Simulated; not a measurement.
RaSi3 (AuCu3-type structure)

Method: PBEsol, scalar-relativistic; no spin polarisation; PAW, 600 eV, Γ-centred 8×8×8 mesh, 0.05 eV Gaussian smearing. The datasets are the program's generated set soft_2.

```cif
data_structure
_symmetry_space_group_name_H-M 'Pm-3m'
_symmetry_Int_Tables_number 221
_cell_length_a 4.5461
_cell_length_b 4.5461
_cell_length_c 4.5461
_cell_angle_alpha 90.000
_cell_angle_beta 90.000
_cell_angle_gamma 90.000
_cell_volume 93.95
loop_
_atom_site_label
_atom_site_type_symbol
_atom_site_symmetry_multiplicity
_atom_site_Wyckoff_symbol
_atom_site_fract_x
_atom_site_fract_y
_atom_site_fract_z
_atom_site_occupancy
Ra1 Ra 1 a 0.00000 0.00000 0.00000 1
Si1 Si 3 c 0.00000 0.50000 0.50000 1
```

The structure was built from a prototype; whether the compound forms in it isn't claimed.

**Question.** Which orbitals carry the states at the Fermi level, and how many states are there?

**Answer.** Within 0.1 eV of it: Si 3p 88 %, Si 3s 9 % (shares among the projected shells). The density of states at the Fermi level is about 0.84 states/eV per cell, averaged over 0.3 eV.

Density of states (tetrahedra, averaged over 0.4 eV; states/eV per cell of 4 atoms; energy in eV from the Fermi level):

```json
{"E (eV)": "-5.65", "DOS": "2.36"}
{"E (eV)": "-5.25", "DOS": "2.17"}
{"E (eV)": "-4.85", "DOS": "0.53"}
{"E (eV)": "-4.45", "DOS": "0.01"}
{"E (eV)": "-4.05", "DOS": "0.04"}
{"E (eV)": "-3.65", "DOS": "0.11"}
{"E (eV)": "-3.25", "DOS": "0.60"}
{"E (eV)": "-2.85", "DOS": "1.57"}
{"E (eV)": "-2.45", "DOS": "1.37"}
{"E (eV)": "-2.05", "DOS": "2.42"}
{"E (eV)": "-1.65", "DOS": "3.07"}
{"E (eV)": "-1.25", "DOS": "2.38"}
{"E (eV)": "-0.85", "DOS": "4.73"}
{"E (eV)": "-0.45", "DOS": "2.92"}
{"E (eV)": "-0.05", "DOS": "1.04"}
{"E (eV)": "0.35", "DOS": "2.48"}
{"E (eV)": "0.75", "DOS": "2.44"}
{"E (eV)": "1.15", "DOS": "2.50"}
{"E (eV)": "1.55", "DOS": "2.04"}
{"E (eV)": "1.95", "DOS": "2.04"}
{"E (eV)": "2.35", "DOS": "1.69"}
{"E (eV)": "2.75", "DOS": "1.83"}
{"E (eV)": "3.15", "DOS": "2.06"}
{"E (eV)": "3.55", "DOS": "2.95"}
{"E (eV)": "3.95", "DOS": "3.05"}
{"E (eV)": "4.35", "DOS": "3.01"}
{"E (eV)": "4.75", "DOS": "2.68"}
{"E (eV)": "5.15", "DOS": "3.25"}
```

No spin–orbit coupling, a notable omission for heavy elements.

Timing: a run of the PBEsol single point behind this (4 atoms in its input) took 10 s of wall time on 4 threads of Arm Neoverse V1, with a peak memory of 0.67 GiB. The command was `dft run input.yaml --threads 4 --pin off --max-ram 4096MiB --backend cpu --events-out ev --progress --plain --runs-dir out`. The host was shared with other jobs. The program was a development build.
